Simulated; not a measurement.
# H started in the widest void in zincblende InAs, 65 atoms, charge +1

Method: DFT, PBEsol, PAW, plane waves.

Command:

```sh
dft run in.yaml --threads 4 --pin off --max-ram 42750MiB --runs-dir r --events-out ev --progress --plain --backend cuda --devices 0, --max-vram 37GiB
```

The input less its lattice and atoms:

```yaml
crystal:
  symmetry: { detect: false }
kpoints:
  mp_grid: { grid: [1, 1, 1], shift: [0.25, 0.25, 0.25] }
hamiltonian:
  xc: pbesol
total_charge: 1
scf:
  occupations: { method: fermi_dirac, width: 0.01 }
relax:
  f_tol: 0.03
  max_steps: 80
  escape_saddle: false
  adjacent_minimum: "off"
output:
  forces: true
  eigenvalues: true
  populations: true
  charged_corrections: { epsilon: 15.1 }
```

Start:

```xyz
65
Lattice="12.1747 0.0000 0.0000 0.0000 12.1747 0.0000 0.0000 0.0000 12.1747" Properties=species:S:1:pos:R:3 pbc="T T T"
In    0.0400   12.1693   12.1634
In   12.1442   12.1569    6.0968
In    0.0137    6.0733    0.0141
In    0.0131    6.0775    6.0871
In    6.0600    0.0132    0.0203
In    6.1098    0.0157    6.0892
In    6.0733    6.0899   12.1420
In    6.0533    6.0526    6.0717
In    3.0470    3.0643    0.0158
In    3.0583    3.0414    6.0916
In    3.0628    9.1279   12.1705
In    3.0534    9.1344    6.1250
In    9.1274    3.0066   12.1494
In    9.1251    3.0674    6.0958
In    9.1439    9.1214   12.1686
In    9.1139    9.1534    6.0941
In    3.0559   12.1531    3.0345
In    3.0477   12.1627    9.1420
In    3.0443    6.0936    3.0044
In    3.0292    6.0673    9.1217
In    9.1139   12.1515    3.0857
In    9.1245   12.1569    9.0950
In    9.1440    6.0394    3.0273
In    9.1729    6.0794    9.1408
In   12.1650    2.9856    3.0456
In    0.0248    3.0448    9.1524
In    0.0117    9.1576    3.0389
In   12.1665    9.1156    9.1254
In    6.0949    3.0038    3.0111
In    6.0955    3.0335    9.1286
In    6.0721    9.1446    3.0504
In    6.0679    9.1451    9.1794
As    1.5340    1.5333    1.5127
As    1.5471    1.5182    7.6153
As    1.5540    7.6298    1.5499
As    1.5279    7.6547    7.5940
As    7.5846    1.5259    1.5188
As    7.6138    1.5536    7.5950
As    7.6141    7.6203    1.5250
As    7.6093    7.5778    7.6264
As    4.5964    4.5398    1.4999
As    4.5791    4.5736    7.6313
As    4.5853   10.6666    1.5338
As    4.5175   10.6393    7.6154
As   10.6098    4.5412    1.5083
As   10.6285    4.5747    7.6293
As   10.6214   10.6374    1.5032
As   10.6306   10.6535    7.5754
As    4.6033    1.5501    4.5446
As    4.5938    1.5290   10.6727
As    4.5524    7.5687    4.5762
As    4.5790    7.6121   10.6800
As   10.6301    1.5356    4.5604
As   10.6459    1.5067   10.6721
As   10.6478    7.6076    4.5678
As   10.6318    7.6102   10.6872
As    1.5168    4.6106    4.5352
As    1.5531    4.5503   10.6708
As    1.5347   10.6583    4.5742
As    1.4912   10.6474   10.6508
As    7.5988    4.5843    4.5522
As    7.6331    4.5729   10.6610
As    7.6187   10.6982    4.6132
As    7.5959   10.6570   10.6797
H     6.1019    6.0924    9.0987
```

Steps:

```csv
step,energy less the first (eV),largest force component (eV/Å)
start,0.000,0.587
1,-0.313,0.681
2,-0.724,0.900
3,-1.036,0.868
4,-1.327,0.673
5,-1.504,0.766
6,-1.707,0.196
7,-1.755,0.080
8,-1.773,0.135
9,-1.785,0.073
10,-1.788,0.019
11,-1.788,0.005
```

A structure on the way, about -1.71 eV from the start:

```xyz
65
Lattice="12.1747 0.0000 0.0000 0.0000 12.1747 0.0000 0.0000 0.0000 12.1747" Properties=species:S:1:pos:R:3 pbc="T T T"
In   12.1701    0.0064    0.0185
In    0.0041    0.0035    6.0816
In    0.0104    6.0710    0.0190
In    0.0249    6.0672    6.0947
In    6.0689    0.0121    0.0171
In    6.0684    0.0188    6.0927
In    6.0837    6.0888   12.1620
In    6.0155    6.0135    5.9165
In    3.0400    3.0482    0.0157
In    3.0294    3.0310    6.1245
In    3.0217    9.1330    0.0414
In    3.0321    9.1348    6.1192
In    9.1144    3.0415    0.0327
In    9.1307    3.0273    6.1169
In    9.1282    9.1308    0.0221
In    9.2322    9.2328    6.0116
In    3.0303   12.1726    3.0552
In    3.0406    0.0012    9.1605
In    3.0301    6.0614    3.0358
In    3.0368    6.0982    9.1422
In    9.1399   12.1681    3.0634
In    9.1291    0.0205    9.1633
In    9.1234    6.0631    3.0204
In    9.2336    6.0107    9.2092
In    0.0017    3.0239    3.0545
In    0.0078    3.0326    9.1688
In   12.1666    9.1390    3.0648
In    0.0313    9.1245    9.1686
In    6.0592    3.0175    3.0336
In    6.1028    3.0225    9.1419
In    6.0701    9.1236    3.0165
In    6.0154    9.2069    9.2202
As    1.5220    1.5188    1.5303
As    1.5086    1.5026    7.6455
As    1.5025    7.6007    1.5567
As    1.5155    7.6070    7.6161
As    7.5997    1.5008    1.5483
As    7.6078    1.5071    7.6152
As    7.6028    7.5986    1.5209
As    7.4624    7.4490    7.7540
As    4.5741    4.5649    1.5154
As    4.5851    4.5772    7.6329
As    4.5523   10.6637    1.5319
As    4.5460   10.6711    7.6171
As   10.6606    4.5467    1.5319
As   10.6798    4.5382    7.6086
As   10.6480   10.6459    1.5376
As   10.6648   10.6598    7.6619
As    4.5436    1.5269    4.5778
As    4.5622    1.5341   10.6647
As    4.5170    7.6286    4.5369
As    4.5274    7.6262   10.6941
As   10.6436    1.5182    4.5804
As   10.6449    1.5297   10.6896
As   10.6447    7.5650    4.5755
As   10.6711    7.6187   10.6928
As    1.5281    4.5477    4.5728
As    1.5327    4.5637   10.6624
As    1.5195   10.6431    4.5812
As    1.5217   10.6594   10.6855
As    7.6309    4.5121    4.5356
As    7.6230    4.5411   10.6782
As    7.5701   10.6474    4.5755
As    7.6146   10.6711   10.6904
H     6.4568    6.3994    8.2880
```

End:

```xyz
65
Lattice="12.1747 0.0000 0.0000 0.0000 12.1747 0.0000 0.0000 0.0000 12.1747" Properties=species:S:1:pos:R:3 pbc="T T T"
In   12.1663   12.1641    0.0261
In    0.0055    0.0037    6.0990
In    0.0023    6.0618    0.0102
In    0.0333    6.0618    6.1135
In    6.0638    0.0003    0.0101
In    6.0642    0.0306    6.1137
In    6.0834    6.0810   12.1498
In    6.0198    6.0185    5.9741
In    3.0344    3.0323    0.0102
In    3.0204    3.0177    6.1096
In    3.0176    9.1178    0.0358
In    3.0327    9.1249    6.0937
In    9.1201    3.0149    0.0358
In    9.1266    3.0308    6.0937
In    9.1280    9.1265    0.0195
In    9.3593    9.3557    5.8965
In    3.0266   12.1639    3.0574
In    3.0335    0.0040    9.1617
In    3.0266    6.0538    3.0330
In    3.0593    6.0858    9.1380
In    9.1203   12.1639    3.0580
In    9.1055    0.0349    9.1654
In    9.0975    6.0594    3.0143
In    9.2345    6.0275    9.1831
In   12.1660    3.0247    3.0573
In    0.0060    3.0311    9.1614
In   12.1666    9.1182    3.0573
In    0.0374    9.1041    9.1652
In    6.0562    3.0242    3.0330
In    6.0881    3.0578    9.1380
In    6.0616    9.0958    3.0143
In    6.0293    9.2307    9.1825
As    1.5148    1.5128    1.5340
As    1.5080    1.5057    7.6389
As    1.4966    7.5865    1.5424
As    1.5312    7.5999    7.6191
As    7.5888    1.4941    1.5426
As    7.6019    1.5292    7.6191
As    7.5962    7.5942    1.5071
As    7.4441    7.4419    7.7373
As    4.5646    4.5622    1.5056
As    4.5519    4.5500    7.5986
As    4.5479   10.6511    1.5303
As    4.5310   10.6757    7.6012
As   10.6529    4.5457    1.5303
As   10.6779    4.5289    7.6009
As   10.6415   10.6395    1.5453
As   10.6727   10.6707    7.6930
As    4.5430    1.5168    4.5702
As    4.5645    1.5308   10.6562
As    4.5233    7.6079    4.5378
As    4.5458    7.6332   10.6697
As   10.6411    1.5024    4.5785
As   10.6536    1.5170   10.6819
As   10.6455    7.5388    4.5667
As   10.6687    7.6158   10.6846
As    1.5195    4.5403    4.5702
As    1.5324    4.5622   10.6563
As    1.5042   10.6392    4.5785
As    1.5196   10.6515   10.6822
As    7.6095    4.5216    4.5381
As    7.6360    4.5438   10.6697
As    7.5414   10.6424    4.5676
As    7.6169   10.6661   10.6841
H     6.5721    6.5662    8.6615
```

Self-consistency was reached.

Time: 28 s of wall time on one NVIDIA H100 with 4 processor threads, on a host shared with other runs; peak host memory 1.8 GiB.

Q: How much energy did the relaxation gain, and which atom moved most?

A: 1.79 eV in 11 steps, from a start with small random displacements (neighbours that lie too close to an added atom are first pushed off); atom 65 (H) moved 0.80 Å, the median atom 0.04 Å (drift of the whole cell removed).
